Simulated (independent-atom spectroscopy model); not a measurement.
**Ion backscattering of Dy₂CN₂O₂**

Material: Dy₂CN₂O₂, density 6.647 g/cm³ (from a DFT-relaxed cell). Simulated ion backscattering from a thin film (Rutherford cross sections with L'Ecuyer screening, mean atomic weights, no energy loss or resonances); ideal resolution, and atoms about as light as the ion give no peak.

Input settings:

```yaml
task: "rbs"
elements: ["Dy", "C", "N", "O"]
counts: [2, 1, 2, 2]
density: 6.647   # g/cm^3
ion: "He"
ion_energy: 1.0   # MeV
scattering_angle: 120   # deg
```

Conditions: 1 MeV ⁴He ions, scattering angle 120°.

```tsv
energy (keV)	assignment	relative intensity	kinematic factor	cross section (b/sr)
352	C	0.37	0.3518	0.290
413	N	1.0	0.4127	0.409
464	O	1.4	0.4635	0.547
929	Dy	100.0	0.9288	39.0
```

Problem. How do the shares of the listed intensity compare with the atomic fractions?

Solution. Dy: 97.3 % of the intensity, 28.6 % of the atoms; O: 1.4 % of the intensity, 28.6 % of the atoms; N: 1.0 % of the intensity, 28.6 % of the atoms; C: 0.4 % of the intensity, 14.3 % of the atoms. The Rutherford cross section grows roughly as Z².
